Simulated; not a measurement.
Geometry optimisation: input, command and trajectory.

```yaml
crystal:
  lattice:
    - [3.8376197953, 0.0, 0.0]
    - [0.0, 3.8376197953, 0.0]
    - [0.0, 0.0, 4.8641655764]
  atoms:
    - { symbol: "Y", position: [0.0, 0.0, 0.0] }
    - { symbol: B, position: [0.5, 0.5, 0.68] }
    - { symbol: Rh, position: [0.5, 0.5, 0.1201] }
    - { symbol: Rh, position: [0.0, 0.5, 0.5209] }
    - { symbol: Rh, position: [0.5, 0.0, 0.5209] }
basis:
  ecutwfc: 420
kpoints:
  mp_grid: { grid: [4, 4, 4] }
hamiltonian:
  xc: pbe
scf:
  occupations: { method: gaussian, width: 0.1 }
  lower_state_search: "off"
output:
  forces: true
  stress: true
  eigenvalues: true
relax:
  adjacent_minimum: "off"
  f_tol: 0.04
  max_steps: 70
  cell: { stress_tol: 0.4 }
```

```bash
dft run input.yaml --threads 1 --pin off --max-ram 2560MiB --backend cpu --events-out ev --progress --plain --runs-dir out
```

Computed with an electronic-structure code, DFT PBE, scalar-relativistic, plane waves, PAW.

Of 9 frames 8 are shown, positions in Å and forces in eV/Å; the SCF threshold varies from step to step. Steps run on the plane waves of an earlier cell, with a Pulay correction in the pressure. The basis is chosen afresh for the last frame, the zero of the energies, and at times for earlier ones too; energy and pressure step there, also at an unchanged geometry. Here that happened at step 7 (-3 meV/atom, 0.3 GPa); the frames before carry an error of that size.

```xyz
5
Lattice="3.8376 0.0000 0.0000 0.0000 3.8376 0.0000 0.0000 0.0000 4.8642" Properties=species:S:1:pos:R:3:forces:R:3 pbc="T T T" step=1 free_energy_over_end_meV_per_atom=231.35 pressure_GPa=10.84
Y     0.0000    0.0000    0.0000    0.0000    0.0000    0.2519
B     1.9188    1.9188    3.3076    0.0000    0.0000    0.8656
Rh    1.9188    1.9188    0.5842    0.0000    0.0000   -0.7533
Rh    0.0000    1.9188    2.5337    0.0000    0.0000   -0.1820
Rh    1.9188    0.0000    2.5337    0.0000    0.0000   -0.1820
5
Lattice="4.0252 0.0000 0.0000 0.0000 4.0252 0.0000 0.0000 0.0000 4.7421" Properties=species:S:1:pos:R:3:forces:R:3 pbc="T T T" step=2 free_energy_over_end_meV_per_atom=137.93 pressure_GPa=-4.04
Y     0.0000    0.0000    0.1026    0.0000    0.0000    0.0671
B     2.0126    2.0126    3.1628    0.0000    0.0000   -0.0590
Rh    2.0126    2.0126    0.5221    0.0000    0.0000   -0.5724
Rh    0.0000    2.0126    2.4735    0.0000    0.0000    0.2821
Rh    2.0126    0.0000    2.4735    0.0000    0.0000    0.2821
5
Lattice="4.1149 0.0000 0.0000 0.0000 4.1149 0.0000 0.0000 0.0000 4.5044" Properties=species:S:1:pos:R:3:forces:R:3 pbc="T T T" step=3 free_energy_over_end_meV_per_atom=78.14 pressure_GPa=-3.91
Y     0.0000    0.0000    0.1448    0.0000    0.0000    0.0569
B     2.0575    2.0575    2.9382    0.0000    0.0000   -0.5867
Rh    2.0575    2.0575    0.4676    0.0000    0.0000   -0.3958
Rh    0.0000    2.0575    2.3731    0.0000    0.0000    0.4627
Rh    2.0575    0.0000    2.3731    0.0000    0.0000    0.4627
5
Lattice="4.1829 0.0000 0.0000 0.0000 4.1829 0.0000 0.0000 0.0000 4.2639" Properties=species:S:1:pos:R:3:forces:R:3 pbc="T T T" step=4 free_energy_over_end_meV_per_atom=33.53 pressure_GPa=-0.92
Y     0.0000    0.0000    0.1891    0.0000    0.0000    0.0279
B     2.0915    2.0915    2.6751    0.0000    0.0000   -0.9815
Rh    2.0915    2.0915    0.3890    0.0000    0.0000    0.1375
Rh    0.0000    2.0915    2.3002    0.0000    0.0000    0.4079
Rh    2.0915    0.0000    2.3002    0.0000    0.0000    0.4079
5
Lattice="4.1884 0.0000 0.0000 0.0000 4.1884 0.0000 0.0000 0.0000 4.2307" Properties=species:S:1:pos:R:3:forces:R:3 pbc="T T T" step=5 free_energy_over_end_meV_per_atom=5.91 pressure_GPa=-0.61
Y     0.0000    0.0000    0.2580    0.0000    0.0000    0.0204
B     2.0942    2.0942    2.4803    0.0000    0.0000   -0.3009
Rh    2.0942    2.0942    0.3166    0.0000    0.0000    0.1155
Rh    0.0000    2.0942    2.3688    0.0000    0.0000    0.0824
Rh    2.0942    0.0000    2.3688    0.0000    0.0000    0.0824
5
Lattice="4.1933 0.0000 0.0000 0.0000 4.1933 0.0000 0.0000 0.0000 4.2008" Properties=species:S:1:pos:R:3:forces:R:3 pbc="T T T" step=6 free_energy_over_end_meV_per_atom=2.74 pressure_GPa=0.17
Y     0.0000    0.0000    0.2849    0.0000    0.0000    0.0046
B     2.0967    2.0967    2.3913    0.0000    0.0000    0.0018
Rh    2.0967    2.0967    0.2903    0.0000    0.0000   -0.0233
Rh    0.0000    2.0967    2.3855    0.0000    0.0000    0.0081
Rh    2.0967    0.0000    2.3855    0.0000    0.0000    0.0081
5
Lattice="4.1933 0.0000 0.0000 0.0000 4.1933 0.0000 0.0000 0.0000 4.2008" Properties=species:S:1:pos:R:3:forces:R:3 pbc="T T T" step=7 free_energy_over_end_meV_per_atom=0.07 pressure_GPa=0.46
Y     0.0000    0.0000    0.2849    0.0000    0.0000    0.0050
B     2.0967    2.0967    2.3913    0.0000    0.0000    0.0015
Rh    2.0967    2.0967    0.2903    0.0000    0.0000   -0.0232
Rh    0.0000    2.0967    2.3855    0.0000    0.0000    0.0083
Rh    2.0967    0.0000    2.3855    0.0000    0.0000    0.0083
5
Lattice="4.1995 0.0000 0.0000 0.0000 4.1995 0.0000 0.0000 0.0000 4.1994" Properties=species:S:1:pos:R:3:forces:R:3 pbc="T T T" step=9 free_energy_over_end_meV_per_atom=0.00 pressure_GPa=-0.02
Y     0.0000    0.0000    0.2874    0.0000    0.0000   -0.0019
B     2.0997    2.0997    2.3869    0.0000    0.0000   -0.0011
Rh    2.0997    2.0997    0.2871    0.0000    0.0000    0.0014
Rh    0.0000    2.0997    2.3868    0.0000    0.0000    0.0008
Rh    2.0997    0.0000    2.3868    0.0000    0.0000    0.0008
```

The start puts this composition into another compound's structure type, which needn't suit it. At the end the space group is Pm-3m (tolerance 0.05 Å).

The run took 42 s on 1 thread of Arm Neoverse V2 (shared host), peak memory 0.33 GiB.

The k mesh is coarse.